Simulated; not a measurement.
Consider the following.

SrAg5:
```yaml
crystal:
  lattice:
    - [5.75416, 0.00000, 0.00000]
    - [-2.87708, 4.98325, 0.00000]
    - [0.00000, 0.00000, 4.66953]
  atoms:
    - { symbol: Sr, position: [0.00000, 0.00000, 0.00000] }
    - { symbol: Ag, position: [0.66667, 0.33333, 0.00000] }
    - { symbol: Ag, position: [0.33333, 0.66667, 0.00000] }
    - { symbol: Ag, position: [0.50000, 0.00000, 0.50000] }
    - { symbol: Ag, position: [0.50000, 0.50000, 0.50000] }
    - { symbol: Ag, position: [0.00000, 0.50000, 0.50000] }
```

This is the PBE-relaxed structure. Tensor components refer to the Cartesian frame of this cell.

**Question.** All from the unnamed program at the PBE level (PAW), unless another level is named. Estimate the bulk modulus (Birch–Murnaghan fit).

**Answer.** 60.5 GPa.

**Question.** What about the elastic constants (relaxed ions, GPa)?

**Answer.** C11 = 88.5, C12 = 43.8, C13 = 46.0, C33 = 113, C44 = 23.2.

Space group P6/mmm. The workflow started from a Materials Project entry (that database holds measured and hypothetical structures alike); the Crystallography Open Database files this formula in space group No. 191, but the cells were not matched. Whether it is the stable phase at ambient conditions was not checked. The cell was relaxed with PBE under the symmetry of its start; of distortions, only those at the zone centre were tested. No spin polarisation was allowed. As this level gives no gap, shear constants depend on the k-mesh and smearing (Fermi–Dirac, 0.1 eV here).

Potentials: the later of the program's two PAW sets.
